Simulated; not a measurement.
# Notes on LaPb$_{3}$

```
La Pb
1.0
     5.08849    0.00000    0.00000
     0.00000    5.08849    0.00000
     0.00000    0.00000    5.08849
La Pb
1 3
Direct
  0.00000 0.00000 0.00000
  0.00000 0.50000 0.50000
  0.50000 0.00000 0.50000
  0.50000 0.50000 0.00000
```

Level: LDA, no spin polarisation; 420 eV; 7×7×7 Γ-centred mesh; fermi-dirac occupations (width 0.0789 eV); the program, fixed geometry.

Problem. Is it stable against the elements?

Solution. -0.40 eV an atom against the elements' usual phases (free molecules for gases, crystals otherwise, with no correction for O₂ or N₂), so it is bound against them; other compounds may still compete. Relaxing would lower it.

Problem. Is the cell too large or too small?

Solution. The pressure is -6.6 GPa (compression positive), so with the atoms held at these fractions the cell would first shrink.

Problem. Is there a gap?

Solution. It is a metal, with about 2.9 states/eV a cell as the mean within 0.25 eV of the Fermi level, mostly Pb p (58 %) and La d (22 %).

Problem. What do density and ELF say about some of the short contacts?

Solution. La–Pb at 3.60 Å: least valence density 0.11 e/Å³ and ELF 0.14 there. Pb–Pb at 3.60 Å: least valence density 0.11 e/Å³ and ELF 0.23 there. Both are smooth PAW fields, read partly inside the augmentation spheres.

Origin: a known structure type with other elements, at an estimated volume, so it need not be a known compound. Caveats: f levels without a U or exact exchange are poorly placed.

Cost: the run behind this (4 atoms in its input) took 19 s (wall time) on one thread (processor not recorded). The program was a development build.
